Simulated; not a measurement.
Crystals of one structure type (bcc (W type)), relaxed and computed with PBEsol in a plane-wave PAW code.

```json
[
 {"crystal": "Li", "a (Å)": "3.434", "spin order and moments (μB)": "not spin-polarised"},
 {"crystal": "V", "a (Å)": "2.958", "spin order and moments (μB)": "moments vanished"},
 {"crystal": "Cr", "a (Å)": "2.814", "spin order and moments (μB)": "moments vanished"},
 {"crystal": "Rb", "a (Å)": "[?]", "spin order and moments (μB)": "not spin-polarised"},
 {"crystal": "Cs", "a (Å)": "6.011", "spin order and moments (μB)": "not spin-polarised"},
 {"crystal": "Ba", "a (Å)": "4.877", "spin order and moments (μB)": "not spin-polarised"},
 {"crystal": "Ta", "a (Å)": "3.281", "spin order and moments (μB)": "not spin-polarised"},
 {"crystal": "W", "a (Å)": "3.154", "spin order and moments (μB)": "not spin-polarised"}
]
```

Q: Fill in the missing entries.

A: 
- Rb, a (Å): 5.573

Began spin-polarised and lost the moments: V, bcc (W type); Cr, bcc (W type). The Cr row is thus a non-magnetic state, whereas real chromium is antiferromagnetic (a spin-density wave) at low temperature. All cells were relaxed under the symmetry of their starts (and spin orders); stability against distortions was not tested throughout. Rows with no word on spin ran without spin polarisation. Spin–orbit coupling is left out wherever it is not named.

Potentials: the later of the program's two PAW sets.
